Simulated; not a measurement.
**Property card for two-dimensional Nb2OSTe**

Nb$_{2}$OSTe:
```
Nb2OSTe
1.0
    4.08969     0.00000     0.00000
    0.00000     4.08969     0.00000
    0.00000     0.00000    34.00000
O Nb Te S
1 2 1 1
Direct
  0.00000   0.00000   0.47768
  0.50000   0.00000   0.49381
  0.00000   0.50000   0.49381
  0.50000   0.50000   0.55340
  0.50000   0.50000   0.44660
```
Free-standing layer in the xy plane with vacuum along z and no interaction between images.

Method: the unnamed program at the PBE level (PAW). Lattice and atoms are relaxed at this level; other levels are named.

### Structure

| Quantity | Result |
|---|---|
| In-plane lattice | a = 4.090 Å |
| Distance between the outermost nuclei | 3.63 Å |

### Electronic structure

| Item | Value |
|---|---|
| Electronic character | metallic |
| Work function | 4.19 from the upper, 5.15 eV from the lower vacuum level |
| Step of the vacuum level across the layer | 0.96 eV |
| Gap with spin–orbit coupling | none |

### Phonons

| Quantity | Result |
|---|---|
| Highest zone-centre frequency | 60.7 meV |
| Dynamical stability at Γ | no clearly imaginary mode |

Space group P4mm (V2Se2O-type). The layer was typed in or built on a layer type; whether it exists free-standing was not checked. Symmetry was held in the PBE relaxation. The workflow began spin-polarised and lost its moments. As this level gives no gap, phonon frequencies hold no LO–TO term and depend on the k-mesh and smearing (Fermi–Dirac, 0.1 eV here). Scalar-relativistic: spin–orbit coupling is off unless named, which matters more the heavier the elements.

Potentials: the later of the program's two PAW sets.
